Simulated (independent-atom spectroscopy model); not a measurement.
## X-ray reflectivity of NbN / Al₂O₃ / LiF / Si

Simulated: specular X-ray reflectivity by Parratt recursion with Névot-Croce roughness and Henke factors; no beam divergence or background; θ is the grazing angle of incidence, not 2θ. Photon energy 6930.3 eV; layers from the top.

```
layer  density (g/cm³)  thickness (nm)  roughness of its top (nm)
  NbN             8.05            9.09                        0.9
Al₂O₃             3.36            4.16                       0.98
  LiF              2.3            4.53                       0.66
   Si             2.33       substrate                       0.84
```

(θ (°), log₁₀ R): (0.100, -0.01), (0.150, -0.02), (0.200, -0.03), (0.250, -0.04), (0.300, -0.08), (0.350, -0.12), (0.400, -0.20), (0.450, -0.34), (0.500, -0.58), (0.550, -0.92), (0.600, -1.36), (0.650, -1.82), (0.700, -2.23), (0.750, -2.53), (0.800, -2.58), (0.850, -2.48), (0.900, -2.42), (0.950, -2.44), (1.000, -2.56), (1.050, -2.76), (1.100, -3.08), (1.150, -3.55), (1.200, -4.25), (1.250, -4.37), (1.300, -3.95), (1.350, -3.75), (1.400, -3.72), (1.450, -3.81), (1.500, -4.01), (1.550, -4.33), (1.600, -4.77), (1.650, -5.20), (1.700, -5.21), (1.750, -5.12), (1.800, -5.17), (1.850, -5.35), (1.900, -5.64), (1.950, -5.86), (2.000, -5.84), (2.050, -5.76), (2.100, -5.76), (2.150, -5.86), (2.200, -6.09), (2.250, -6.48), (2.300, -7.19), (2.350, -8.89), (2.400, -7.28), (2.450, -6.91), (2.500, -6.82), (2.550, -6.89)

The reflectivity stays below one half from 0.45° on. Away from its ends the grid shows 5 minima deeper than 0.02 in log₁₀ R, and log₁₀ R is -6.9 at 2.55°.
